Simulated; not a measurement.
Cu started on a Ca site in rocksalt CaO, 64 atoms, charge +1

The calculation used DFT, HSE06, PAW, plane waves (unnamed code).

Input file:

```yaml
crystal:
  lattice:
    - [9.535200, 0.000000, 0.000000]
    - [0.000000, 9.535200, 0.000000]
    - [0.000000, 0.000000, 9.535200]
  atoms:
    - { symbol: O, position: [0.249647, 0.999969, 0.000169] }
    - { symbol: O, position: [0.250444, 0.999989, 0.500196] }
    - { symbol: O, position: [0.250766, 0.499955, 0.000195] }
    - { symbol: O, position: [0.300373, 0.499838, 0.500093] }
    - { symbol: O, position: [0.749822, 0.999992, 0.000216] }
    - { symbol: O, position: [0.749053, 0.000008, 0.500225] }
    - { symbol: O, position: [0.748705, 0.499982, 0.000202] }
    - { symbol: O, position: [0.701307, 0.500106, 0.500339] }
    - { symbol: O, position: [0.999754, 0.251417, 0.000167] }
    - { symbol: O, position: [0.999744, 0.257532, 0.500166] }
    - { symbol: O, position: [0.999734, 0.748507, 0.000234] }
    - { symbol: O, position: [0.999698, 0.742471, 0.500214] }
    - { symbol: O, position: [0.499746, 0.251416, 0.000125] }
    - { symbol: O, position: [0.499903, 0.248891, 0.499935] }
    - { symbol: O, position: [0.499721, 0.748523, 0.000177] }
    - { symbol: O, position: [0.499828, 0.751301, 0.500434] }
    - { symbol: O, position: [0.999735, 0.999926, 0.251593] }
    - { symbol: O, position: [0.999763, 0.000022, 0.748840] }
    - { symbol: O, position: [0.999713, 0.499936, 0.257654] }
    - { symbol: O, position: [0.999652, 0.500009, 0.742747] }
    - { symbol: O, position: [0.499734, 0.999943, 0.251234] }
    - { symbol: O, position: [0.499734, 0.000047, 0.749133] }
    - { symbol: O, position: [0.499866, 0.499715, 0.250781] }
    - { symbol: O, position: [0.499868, 0.500259, 0.749344] }
    - { symbol: O, position: [0.250094, 0.251365, 0.251580] }
    - { symbol: O, position: [0.250198, 0.251566, 0.748653] }
    - { symbol: O, position: [0.250173, 0.748406, 0.251701] }
    - { symbol: O, position: [0.250086, 0.748474, 0.748751] }
    - { symbol: O, position: [0.749379, 0.251416, 0.251636] }
    - { symbol: O, position: [0.749335, 0.251529, 0.748754] }
    - { symbol: O, position: [0.749297, 0.748473, 0.251708] }
    - { symbol: O, position: [0.749405, 0.748617, 0.748865] }
    - { symbol: Ca, position: [0.999751, 0.999992, 0.000196] }
    - { symbol: Ca, position: [0.999768, 0.999955, 0.500221] }
    - { symbol: Ca, position: [0.999786, 0.499972, 0.000212] }
    - { symbol: Ca, position: [0.997372, 0.499993, 0.500201] }
    - { symbol: Ca, position: [0.499719, 0.999967, 0.000212] }
    - { symbol: Ca, position: [0.499670, 0.000013, 0.500171] }
    - { symbol: Ca, position: [0.499662, 0.500005, 0.000137] }
    - { symbol: Ca, position: [0.249589, 0.249448, 0.000161] }
    - { symbol: Ca, position: [0.255200, 0.248822, 0.500108] }
    - { symbol: Ca, position: [0.249601, 0.750477, 0.000228] }
    - { symbol: Ca, position: [0.255187, 0.751102, 0.500231] }
    - { symbol: Ca, position: [0.749911, 0.249427, 0.000184] }
    - { symbol: Ca, position: [0.744227, 0.248446, 0.500188] }
    - { symbol: Ca, position: [0.749883, 0.750557, 0.000239] }
    - { symbol: Ca, position: [0.744136, 0.751538, 0.500308] }
    - { symbol: Ca, position: [0.249563, 0.999929, 0.249658] }
    - { symbol: Ca, position: [0.249578, 0.000028, 0.750704] }
    - { symbol: Ca, position: [0.255066, 0.499869, 0.249208] }
    - { symbol: Ca, position: [0.255015, 0.500020, 0.751103] }
    - { symbol: Ca, position: [0.749913, 0.999931, 0.249654] }
    - { symbol: Ca, position: [0.749929, 0.000025, 0.750768] }
    - { symbol: Ca, position: [0.744348, 0.499929, 0.248801] }
    - { symbol: Ca, position: [0.744395, 0.500087, 0.751625] }
    - { symbol: Ca, position: [0.999763, 0.250166, 0.250442] }
    - { symbol: Ca, position: [0.999766, 0.250242, 0.749887] }
    - { symbol: Ca, position: [0.999753, 0.749687, 0.250502] }
    - { symbol: Ca, position: [0.999755, 0.749807, 0.749963] }
    - { symbol: Ca, position: [0.499747, 0.250501, 0.250944] }
    - { symbol: Ca, position: [0.499756, 0.250722, 0.749167] }
    - { symbol: Ca, position: [0.499714, 0.749192, 0.251238] }
    - { symbol: Ca, position: [0.499728, 0.749528, 0.749396] }
    - { symbol: Cu, position: [0.500426, 0.499858, 0.500323] }
  symmetry: { detect: false }
kpoints:
  mp_grid: { grid: [1, 1, 1], shift: [0.25, 0.25, 0.25] }
hamiltonian:
  xc: hse06
total_charge: 1
scf:
  occupations: { method: fermi_dirac, width: 0.01 }
output:
  forces: true
  eigenvalues: true
  populations: true
  charged_corrections: { epsilon: 11.9 }
  eigenstates: { kpoints: [[0.25, 0.25, 0.25]], e_range: [-6.0, 6.0], localisation: true }
```

Command:

```sh
dft run in.yaml --threads 2 --pin off --max-ram 30400MiB --runs-dir r --events-out ev --progress --plain --backend cuda --devices 0, --max-vram 18GiB
```

Output (machine lines and repeated set-up lines are left out; […] marks rows cut from tables):

```
Pseudopotentials: kind: paw
Functional definition: HSE06
  parameter a = 0.25
  parameter omega = 0.11/bohr
  exchange = pbe_x - a*pbe_x_sr(omega) + a*exact_x_sr(omega)
  correlation = pbe_c
Crystal: 64 atoms, lattice volume = 866.941 Å³
Basis set: ecut = 420 eV, 16879 PW (Γ), exchange–correlation on 128×128×128 points (8 copies of the dense FFT grid, shifted against one another)
Bands: 324, of which v1, the nominal top of the filled ones, is band 260 counted from 1 (259 counted from 0)
Symmetry: 1 space group operations
k-points: 1
Non-local potential: O, projectors of the file, l = 0: 2, l = 1: 2, l = 2: 1
Non-local potential: Ca, projectors of the file, l = 0: 3, l = 1: 2, l = 2: 2
Non-local potential: Cu, projectors of the file, l = 0: 3, l = 1: 2, l = 2: 3, l = 3: 1
PAW form: soft (Blöchl's): semilocal exchange-correlation on the pseudo side does not see the compensation charge
PAW frozen core: O, regenerated for the run's functional, and the local potential with it (the file was generated under x = pbe(κ = 0.804, μ = 0.2195149727645171), c = pbe(β = 0.06672455060314922))
PAW frozen core: Ca, regenerated for the run's functional, and the local potential with it (the file was generated under x = pbe(κ = 0.804, μ = 0.2195149727645171), c = pbe(β = 0.06672455060314922))
PAW frozen core: Cu, regenerated for the run's functional, and the local potential with it (the file was generated under x = pbe(κ = 0.804, μ = 0.2195149727645171), c = pbe(β = 0.06672455060314922))
PAW one-centre angular grid: O, 110 points (default); XC on 96 Gauss nodes
PAW one-centre angular grid: Ca, 110 points (default); XC on 64 Gauss nodes
PAW one-centre angular grid: Cu, 590 points (default); XC on 64 Gauss nodes
Initial density: superposition of atomic densities (neutral atoms scaled as one to the charged cell's electrons: chi_scale 0, normalization atom), corrected by the library's trained network
Initial wavefunctions: pseudopotential atomic-orbital guess
Functional: x = pbe(κ = 0.804, μ = 0.2195149727645171), c = pbe(β = 0.06672455060314922), warm-up for x = pbe(κ = 0.804, μ = 0.2195149727645171) + 0.25 (exact − pbe) at short range (hse, ω = 0.20786987370883472 Å⁻¹), c = pbe(β = 0.06672455060314922); HSE06 as pw.x's `hse` composes it (authors' and Libxc's form: `xc: wpbeh`)
SCF iter   1: F=—  HF=-81218.007864 eV  |F-HF|=—  |Δ(HF+E_count)|=         —  Δρ=1.66e-2  dr2=3.23e0  ethr=1.77e-3  ⟨swp⟩=20.0  Hψ=2037  notcnv=4
preconditioner: auto → none  [insulator: Δε(μ)=0.481 eV  Ē_g=16.768 eV  σ=0.010 eV  W_gap=1.00  n_scr=250 (ndim 8)  ℏωp=26.8 eV  f_vac=0.000  D(μ)=0.00/eV (n_scr^D=0)]
iter 2 solved again at ethr=6.19e-5 eV; its pass at ethr=6.21e-4 eV (dr2=3.22e-1 eV) is discarded
SCF iter   2: F=—  HF=-81217.447985 eV  |F-HF|=—  |Δ(HF+E_count)|=   5.60e-1  Δρ=5.19e-3  dr2=3.09e-1  ethr=6.19e-5  ⟨swp⟩=8.0  Hψ=1644  notcnv=0  defer=29
SCF iter   3: F=—  HF=-81217.379950 eV  |F-HF|=—  |Δ(HF+E_count)|=   6.80e-2  Δρ=2.68e-3  dr2=4.49e-2  ethr=5.93e-5  ⟨swp⟩=20.0  Hψ=1187  notcnv=10
SCF iter   4: F=—  HF=-81217.381089 eV  |F-HF|=—  |Δ(HF+E_count)|=   1.14e-3  Δρ=3.20e-3  dr2=7.30e-2  ethr=8.64e-6  ⟨swp⟩=12.0  Hψ=923  notcnv=0  defer=6
SCF iter   5: F=—  HF=-81217.376408 eV  |F-HF|=—  |Δ(HF+E_count)|=   4.68e-3  Δρ=1.17e-3  dr2=9.14e-3  ethr=8.64e-6  ⟨swp⟩=20.0  Hψ=722  notcnv=1  defer=1
SCF iter   6: F=—  HF=-81217.375823 eV  |F-HF|=—  |Δ(HF+E_count)|=   5.85e-4  Δρ=2.47e-4  dr2=3.71e-4  ethr=1.76e-6  ⟨swp⟩=7.0  Hψ=778  notcnv=0  defer=3
SCF iter   7: F=—  HF=-81217.375811 eV  |F-HF|=—  |Δ(HF+E_count)|=   1.26e-5  Δρ=6.26e-5  dr2=2.37e-5  ethr=7.14e-8  ⟨swp⟩=7.0  Hψ=730  notcnv=0  defer=3
SCF iter   8: F=-81217.375809 eV  HF=-81217.375809 eV  |F-HF|=6.72e-7  |Δ(HF+E_count)|=   1.34e-6  Δρ=1.61e-5  dr2=1.41e-6  ethr=4.57e-9  ⟨swp⟩=7.0  Hψ=720  notcnv=0  defer=3
SCF 1 stopped early in 8 iterations: F = -81217.375809 eV  dr2 = 1.41e-6
  greatest PAW one-centre occupation: 1.000 electrons in one spin orbital (limit 2), on the Cu atom at site 63 (counted from 0), in its partial waves of l = 0
Initial density: handed on by an earlier stage of this run
Initial wavefunctions: those handed on with the density
Functional: x = pbe(κ = 0.804, μ = 0.2195149727645171) + 0.25 (exact − pbe) at short range (hse, ω = 0.20786987370883472 Å⁻¹), c = pbe(β = 0.06672455060314922); HSE06 as pw.x's `hse` composes it (authors' and Libxc's form: `xc: wpbeh`)
Exchange kernel: α = 0.2500, screened, ω = 0.2079 Å⁻¹, Wigner–Seitz truncation, v(0) = 881.6523 eV·Å³, q-mesh 1×1×1, nearest image of the exchange supercell L = 9.54 Å, pair-density grid 48×48×48, without the augmentation charges, whose exchange is taken in its separable form (sized by the pseudopotential files, 64×64×64 at the most)
Frozen-core exchange: fock
SCF iter   1: F=—  HF=-81234.053451 eV  |F-HF|=—  |Δ(HF+E_count)|=         —  Δρ=9.24e-3  dr2=1.16e0  ethr=2.70e-9  ⟨swp⟩=20.0  Hψ=2704  notcnv=5
preconditioner: auto → none  [insulator: Δε(μ)=1.501 eV  Ē_g=19.399 eV  σ=0.010 eV  W_gap=1.00  n_scr=250 (ndim 8)  ℏωp=26.8 eV  f_vac=0.000  D(μ)=0.00/eV (n_scr^D=0)]
SCF iter   2: F=—  HF=-81233.761004 eV  |F-HF|=—  |Δ(HF+E_count)|=   2.92e-1  Δρ=8.31e-3  dr2=4.03e-1  ethr=2.70e-9  ⟨swp⟩=13.0  Hψ=2264  notcnv=0  defer=3
SCF iter   3: F=—  HF=-81233.672015 eV  |F-HF|=—  |Δ(HF+E_count)|=   8.90e-2  Δρ=2.42e-3  dr2=4.80e-2  ethr=2.70e-9  ⟨swp⟩=8.0  Hψ=1773  notcnv=0
SCF iter   4: F=—  HF=-81233.953784 eV  |F-HF|=—  |Δ(HF+E_count)|=   2.82e-1  Δρ=2.47e-3  dr2=5.54e-2  ethr=2.70e-9  ⟨swp⟩=10.0  Hψ=1795  notcnv=0  defer=5
SCF iter   5: F=—  HF=-81233.948895 eV  |F-HF|=—  |Δ(HF+E_count)|=   4.89e-3  Δρ=2.50e-3  dr2=4.49e-2  ethr=2.70e-9  ⟨swp⟩=6.0  Hψ=1702  notcnv=0
SCF iter   6: F=—  HF=-81233.940928 eV  |F-HF|=—  |Δ(HF+E_count)|=   7.97e-3  Δρ=7.87e-4  dr2=5.06e-3  ethr=2.70e-9  ⟨swp⟩=5.0  Hψ=1472  notcnv=0
SCF iter   7: F=—  HF=-81233.940099 eV  |F-HF|=—  |Δ(HF+E_count)|=   8.30e-4  Δρ=2.75e-4  dr2=2.21e-3  ethr=2.70e-9  ⟨swp⟩=5.0  Hψ=1364  notcnv=0
SCF iter   8: F=—  HF=-81233.948261 eV  |F-HF|=—  |Δ(HF+E_count)|=   8.16e-3  Δρ=6.85e-4  dr2=3.91e-3  ethr=2.70e-9  ⟨swp⟩=6.0  Hψ=1447  notcnv=0
SCF iter   9: F=—  HF=-81233.947564 eV  |F-HF|=—  |Δ(HF+E_count)|=   6.97e-4  Δρ=1.25e-4  dr2=3.34e-4  ethr=2.70e-9  ⟨swp⟩=5.0  Hψ=1134  notcnv=0
SCF iter  10: F=—  HF=-81233.948128 eV  |F-HF|=—  |Δ(HF+E_count)|=   5.64e-4  Δρ=3.07e-4  dr2=8.21e-4  ethr=2.70e-9  ⟨swp⟩=7.0  Hψ=1179  notcnv=0
SCF iter  11: F=-81233.947945 eV  HF=-81233.948053 eV  |F-HF|=1.08e-4  |Δ(HF+E_count)|=   7.49e-5  Δρ=1.30e-4  dr2=1.28e-4  ethr=2.70e-9  ⟨swp⟩=7.0  Hψ=945  notcnv=0
SCF 2 stopped early in 11 iterations: F = -81233.947945 eV  dr2 = 1.28e-4
  Residual-converged pass: ⟨swp⟩=3.0  Hψ=800  notcnv=0  max |occ|·‖R‖ = 6.1e-6 eV (tolerance 6.7e-6 eV)  dr2=1.28e-4  dr2_onsite=2.65e-5  max |Δocc| = 0.0e0
hybrid outer 1: dexx = +3.263e-1 eV, tail = 5.70e-4 eV
SCF iter   1: F=—  HF=-81233.943643 eV  |F-HF|=—  |Δ(HF+E_count)|=         —  Δρ=6.76e-5  dr2=2.96e-5  ethr=5.48e-7  ⟨swp⟩=12.0  Hψ=854  notcnv=0
preconditioner: auto → none  [insulator: Δε(μ)=1.463 eV  Ē_g=19.360 eV  σ=0.010 eV  W_gap=1.00  n_scr=250 (ndim 8)  ℏωp=26.8 eV  f_vac=0.000  D(μ)=0.00/eV (n_scr^D=0)]
SCF iter   2: F=—  HF=-81233.943673 eV  |F-HF|=—  |Δ(HF+E_count)|=   2.97e-5  Δρ=1.23e-4  dr2=1.23e-4  ethr=5.21e-9  ⟨swp⟩=10.0  Hψ=942  notcnv=0
SCF iter   3: F=—  HF=-81233.943657 eV  |F-HF|=—  |Δ(HF+E_count)|=   1.56e-5  Δρ=2.08e-5  dr2=1.74e-6  ethr=5.21e-9  ⟨swp⟩=8.0  Hψ=717  notcnv=0
SCF iter   4: F=—  HF=-81233.943657 eV  |F-HF|=—  |Δ(HF+E_count)|=   4.12e-8  Δρ=1.13e-5  dr2=6.96e-7  ethr=3.22e-10  ⟨swp⟩=8.0  Hψ=881  notcnv=0  defer=19
SCF iter   5: F=—  HF=-81233.943657 eV  |F-HF|=—  |Δ(HF+E_count)|=   8.27e-8  Δρ=8.57e-6  dr2=6.16e-7  ethr=1.17e-10  ⟨swp⟩=8.0  Hψ=902  notcnv=0  defer=19
SCF iter   6: F=—  HF=-81233.943657 eV  |F-HF|=—  |Δ(HF+E_count)|=   9.53e-8  Δρ=2.38e-6  dr2=4.18e-8  ethr=1.07e-10  ⟨swp⟩=13.0  Hψ=815  notcnv=0
SCF iter   7: F=-81233.943657 eV  HF=-81233.943657 eV  |F-HF|=2.78e-9  |Δ(HF+E_count)|=   7.01e-9  Δρ=7.84e-7  dr2=3.94e-9  ethr=1.06e-11 (applied; sched 6.98e-12)  ⟨swp⟩=7.0  Hψ=792  notcnv=0  defer=20
SCF 3 converged in 7 iterations: F = -81233.943657 eV  dr2 = 3.94e-9
  Residual-converged pass: ⟨swp⟩=3.0  Hψ=701  notcnv=0  max |occ|·‖R‖ = 9.9e-7 eV (tolerance 1.3e-6 eV)  dr2=4.16e-9  dr2_onsite=1.29e-9  max |Δocc| = 0.0e0
hybrid outer 2: dexx = +1.402e-5 eV, tail = 9.01e-8 eV, Δε = 1.25e-2 eV (about 1.97e-4 eV left of the loop's levels), ΔF = 8.91e-3 eV/Å (tail 6.31e-4)
NSCF: frozen V_eff on 1 k-points
hybrid SCF converged: 2 outer / 18 inner (+8 warm-up), last move |dexx| = 1.40e-5 eV, tail = 9.01e-8 eV
Stability not checked: this state was not tested for a lower state beside it, because the functional holds exact exchange (a hybrid, or Hartree-Fock), whose exchange loop this test does not read (fock_operator; see scf.lower_state_search)
Free energy (F): -81233.943656 eV
Harris-Foulkes:  -81233.943656 eV  (|F-HF|=2.78e-9)
Internal energy: -81233.943656 eV  (E = F + TS)
E sigma→0 (E₀):  -81233.943656 eV
Fermi energy:    7.455721 eV
--- Per-component energies (eV) ---
  E_band       = -4587.814381
  E_kinetic    = 14643.602589
  E_local      = -33746.974490  (includes V_loc(G=0)·N_el)
  E_nonlocal   = 3844.923649
  E_hartree    = 11934.181808
  E_xc         = -5414.810881
  E_vxc        = -6760.859484  (∫ρ·V_xc dr)
  E_exx        = -1624.176902  (= α·E_x^exact, valence–valence)
  E_paw        = -33078.443714  (= ΣΔE_a)
  E_vpaw       = -3188.597132  (= ΣTr[D̂ρ^β])
  E_aug_tail   = 0.076491  (compensation charges beyond the density's cutoff)
  E_ewald      = -37786.524862
  E_core_change = -5.797369  (= ΣΔE_core)
  E_smearing   = -0.000000  (= −TS)
  E_closure    = 0.000025  (closes the sum)
  E_deformation_potential = 19.460874  (in the stress; not in F)
  Σ components = -81233.943656   (vs F -81233.943656, Δ=-1.46e-11)
--- Forces (eV/Å), atoms counted from 1 ---
  atom   1  O     -0.01196556    -0.00040512     0.00067588
  atom   2  O     -0.01757267    -0.00031840    -0.00010065
  atom   3  O     -0.01652824     0.00047619    -0.00207202
  atom   4  O      0.27060179     0.00204735     0.00394204
  atom   5  O      0.01264170    -0.00031436    -0.00036256
  atom   6  O      0.01709704     0.00020804     0.00039313
  atom   7  O      0.01746675     0.00061579    -0.00015114
  atom   8  O     -0.27622949    -0.00519195    -0.00189559
  atom   9  O     -0.00047309     0.00411547    -0.00036139
  atom  10  O     -0.00060854     0.03223793     0.00165714
  atom  11  O      0.00039676    -0.00253938     0.00023161
  atom  12  O     -0.00088091    -0.03427436     0.00100997
  atom  13  O      0.00009265     0.00547964    -0.00235785
  atom  14  O     -0.00244597     0.24683225     0.01172573
  atom  15  O      0.00057728    -0.00358837     0.00435817
  atom  16  O      0.00022016    -0.24780329    -0.01113374
  atom  17  O      0.00030983     0.00030308     0.00126677
  atom  18  O     -0.00076721     0.00056935    -0.00319803
  atom  19  O      0.00034580     0.00075765     0.03337634
  atom  20  O      0.00172998    -0.00011657    -0.03366365
  atom  21  O      0.00012682    -0.00240413     0.00335084
  atom  22  O      0.00047857     0.00279189    -0.00337186
  atom  23  O     -0.00038307     0.01210161     0.24084963
  atom  24  O     -0.00088102    -0.01210454    -0.23991593
  atom  25  O     -0.01052204     0.02321996     0.01931684
  atom  26  O     -0.01351193     0.01936232    -0.01858865
  atom  27  O     -0.01271468    -0.02208878     0.01939553
  atom  28  O     -0.01079907    -0.01963987    -0.01963513
  atom  29  O      0.01319657     0.02091865     0.01695729
  atom  30  O      0.01299127     0.01925370    -0.01971096
  atom  31  O      0.01340509    -0.02183540     0.01734227
  atom  32  O      0.01081048    -0.02084741    -0.01912790
  atom  33  Ca     0.00066439    -0.00192273     0.00130944
  atom  34  Ca     0.00347377     0.00084670    -0.00283799
  atom  35  Ca     0.00261191     0.00055240    -0.00082015
  atom  36  Ca     0.00722714    -0.00064295    -0.00090370
  atom  37  Ca     0.00044446     0.00132464    -0.00108125
  atom  38  Ca    -0.00193292    -0.00119197     0.00007105
  atom  39  Ca    -0.00164033    -0.00224080     0.00181981
  atom  40  Ca     0.01905684    -0.00204294    -0.00051512
  atom  41  Ca    -0.00917168    -0.07221138    -0.00116909
  atom  42  Ca     0.01634744     0.00239889    -0.00090108
  atom  43  Ca    -0.00674267     0.07298611     0.00071652
  atom  44  Ca    -0.01994694    -0.00493676    -0.00072223
  atom  45  Ca     0.00975536    -0.06760629    -0.00311518
  atom  46  Ca    -0.01729920     0.00454855     0.00025707
  atom  47  Ca     0.01057186     0.06939145    -0.00181498
  atom  48  Ca     0.01831350     0.00043086     0.00110707
  atom  49  Ca     0.01890098    -0.00097655    -0.00002489
  atom  50  Ca    -0.00960410     0.00005433    -0.06872882
  atom  51  Ca    -0.00941671     0.00106183     0.07152469
  atom  52  Ca    -0.01872623     0.00060228    -0.00147605
  atom  53  Ca    -0.01991295     0.00010681     0.00328980
  atom  54  Ca     0.00884412    -0.00016541    -0.06308207
  atom  55  Ca     0.00911406    -0.00032353     0.06411071
  atom  56  Ca     0.00016246    -0.01937899    -0.01680016
  atom  57  Ca     0.00077038    -0.01798186     0.01852062
  atom  58  Ca     0.00006377     0.02099446    -0.01777453
  atom  59  Ca     0.00113017     0.01718522     0.01854298
  atom  60  Ca    -0.00010406    -0.02819193    -0.02182007
  atom  61  Ca    -0.00026340    -0.03107530     0.02698491
  atom  62  Ca     0.00137401     0.03234496    -0.02510371
  atom  63  Ca    -0.00012511     0.02684392     0.02070199
  atom  64  Cu    -0.01009458     0.00139663    -0.00051674
  max |Σ_I F_I| component: 5.08e-5 eV/Å
--- Charged-cell corrections in eV (Makov–Payne, q = +1.000 e, ε = 11.900) ---
  F (periodic)     = -81233.943656  (uncorrected; the corrections below are reported, never added to it)
  E_corr1          = +0.180032  (monopole, q²α_M/2εL)
  F Makov-Payne    = -81233.763624  (F + E_corr1; no measured alignment; for a localised charge, not one spread in a band: unchecked)
--- Band table (eV) ---
  k-point 0: bands = ["-111.5445", "-68.0374", "-66.9130", "-66.8776", "-34.0257", "-33.2449", "-33.2289", "-33.2256", "-33.2166", "-33.2127", "-33.2042", "-33.1975", "-33.1908", "-33.1864", "-33.1750", "-33.1540", "-33.1052", "-33.0577", "-33.0336", "-33.0306", "-33.0211", "-33.0199", "-32.9981", "-32.9966", "-32.9951", "-32.9809", "-32.9805", "-32.9795", "-32.9793", "-32.9694", "-32.9652", "-32. …
--- Löwdin populations: 64 sites ---
  site symbol       q [e]
     0      O      7.3803
     1      O      7.3783
     2      O      7.3783
     3      O      7.1398
     4      O      7.3803
     5      O      7.3785
     6      O      7.3785
     7      O      7.1472
     8      O      7.3800
     9      O      7.3747
    10      O      7.3800
    11      O      7.3746
    12      O      7.3768
    13      O      7.2807
    14      O      7.3768
    15      O      7.2813
    16      O      7.3800
    17      O      7.3800
    18      O      7.3748
    19      O      7.3748
    20      O      7.3769
    21      O      7.3769
    22      O      7.2736
    23      O      7.2729
    24      O      7.3796
    25      O      7.3795
    26      O      7.3795
    27      O      7.3795
    28      O      7.3794
    29      O      7.3794
    30      O      7.3794
    31      O      7.3795
    32     Ca      8.3369
    33     Ca      8.3370
    34     Ca      8.3370
    35     Ca      8.3119
    36     Ca      8.3369
    37     Ca      8.3304
    38     Ca      8.3304
    39     Ca      8.3367
    40     Ca      8.3326
    41     Ca      8.3367
    42     Ca      8.3324
    43     Ca      8.3367
    44     Ca      8.3325
    45     Ca      8.3367
    46     Ca      8.3327
    47     Ca      8.3367
    48     Ca      8.3366
    49     Ca      8.3325
    50     Ca      8.3323
    51     Ca      8.3366
    52     Ca      8.3367
    53     Ca      8.3324
    54     Ca      8.3326
    55     Ca      8.3373
    56     Ca      8.3372
    57     Ca      8.3372
    58     Ca      8.3373
    59     Ca      8.3336
    60     Ca      8.3338
    61     Ca      8.3338
    62     Ca      8.3336
    63     Cu     17.7639
  spilling = 0.016628 (of n_electrons = 520.000000)
```

Absolute energies hang on the potentials; compare differences alone.

The atoms are those of an earlier PBEsol relaxation. One k point and one spin start were run, so the state needn't be the lowest, and an added charge can sit in a band of the host.

Time: 83 s of wall time on one NVIDIA H100 with 2 processor threads, on a host shared with other runs; peak host memory 2.5 GiB.
